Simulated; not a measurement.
CdSe:
```cif
data_Cd4Se4
_chemical_formula_sum 'Cd4 Se4'
_space_group_name_H-M_alt 'Fm-3m'
_space_group_IT_number 225
_space_group_name_Hall '-F 4 2 3'
_cell_length_a 5.56428
_cell_length_b 5.56428
_cell_length_c 5.56428
_cell_angle_alpha 90.000
_cell_angle_beta 90.000
_cell_angle_gamma 90.000
loop_
_atom_site_label
_atom_site_type_symbol
_atom_site_symmetry_multiplicity
_atom_site_Wyckoff_symbol
_atom_site_fract_x
_atom_site_fract_y
_atom_site_fract_z
_atom_site_occupancy
Cd1 Cd 4 a 0.00000 0.00000 0.00000 1
Se1 Se 4 b 0.50000 0.50000 0.50000 1
```
(The calculation used a cell of 2 atoms; values per cell refer to that cell.)

Relaxed with LDA.

Question: Decompose the optical modes at the zone centre into irreducible representations, and say which are infrared and Raman allowed.

Answer: Point group m-3m: Γ_opt = T1u. Infrared: T1u. Raman: none.

Question: Assign frequencies (DFPT, DFT-LDA with PAW potentials).

Answer: T1u 108 cm⁻¹.

This is a known high-pressure phase of the composition, computed here at zero pressure and temperature. The cell was relaxed with LDA under the symmetry of its start; whether a distortion lowers the energy is not shown. As this level gives no gap, phonon frequencies hold no LO–TO term and depend on the k-mesh and smearing (Fermi–Dirac, 0.1 eV here).

Potentials: the later of the program's two PAW sets.
